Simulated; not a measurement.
Ti2CF2:
```xyz
5
Lattice="3.0550 0.0000 0.0000 -1.5275 2.6457 0.0000 0.0000 0.0000 36.0000" Properties=species:S:1:pos:R:3 pbc="T T F"
F      0.0000     1.7638    15.6111
Ti     1.5275     0.8819    16.8633
C      0.0000     0.0000    18.0000
Ti     0.0000     1.7638    19.1367
F      1.5275     0.8819    20.3889
```
The layer is periodic in x and y and isolated along z.

In-plane strain on the PBE-relaxed layer, atoms relaxed; PBE (plane waves, PAW). Strained cells keep their symmetry and size, so buckling under compression is not allowed; words on stability below refer to the unstrained layer.

```csv
strain x / y (%),ΔE (meV/atom),tension xx (N/m),tension yy (N/m),thickness (Å),work function (eV)
-4 / -4,40.4,-10.51,-10.51,4.94,4.89
-2 / -2,10.2,-5.15,-5.15,4.85,4.81
-1 / 0,…,…,…,…,…
0 / 0,0.0,-0.01,-0.01,4.78,4.80
1 / 0,0.9,1.74,0.67,4.76,4.80
2 / 2,…,…,…,…,…
4 / 4,37.0,8.52,8.52,4.65,4.83
```

Problem. What belongs in the gaps?

Solution. 
- 2 / 2, ΔE (meV/atom): 9.6
- 2 / 2, tension xx (N/m): 4.58
- 2 / 2, tension yy (N/m): 4.58
- 2 / 2, thickness (Å): 4.71
- 2 / 2, work function (eV): 4.81
- -1 / 0, ΔE (meV/atom): 0.9
- -1 / 0, tension xx (N/m): -1.77
- -1 / 0, tension yy (N/m): -0.72
- -1 / 0, thickness (Å): 4.80
- -1 / 0, work function (eV): 4.80

Space group P-3m1 (M2XT2 MXene (fcc sites)-type). The layer was typed in or built on a layer type; whether it exists free-standing was not checked. Symmetry was held in the PBE relaxation; whether a distortion lowers the energy is not shown. The run is not spin-polarised.

Potentials: the later of the program's two PAW sets.
